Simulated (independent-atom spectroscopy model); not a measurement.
**NiWO₄: electron backscattering and penetration**

Material: NiWO₄, density 7.971 g/cm³ (from a cell in the Crystallography Open Database). Simulated by single-scattering Monte Carlo in a thick homogeneous target (6000 tracks per energy, so values carry statistical noise): Dirac partial-wave elastic cross sections of free atoms and continuous slowing down by the Joy-Luo formula, without straggling or secondary electrons. Tracks are followed down to 3 % of the beam energy or 100 eV, whichever is larger.

Beam tilt 0° from the normal.

```
beam (keV)  backscatter coefficient  mean exit energy / beam energy  depth holding 99 % of tracks (nm)  median deposition depth (nm)  radius holding 90 % of exits (nm)
        10                     0.36                            0.71                                390                           120                                210
        20                     0.36                            0.72                               1200                           350                                640
        25                     0.37                            0.73                               1700                           510                                910
```

Run: 1.6 s of CPU time on 1 thread of Intel(R) Xeon(R) Processor @ 2.60GHz (shared host), peak memory 0.87 GiB.
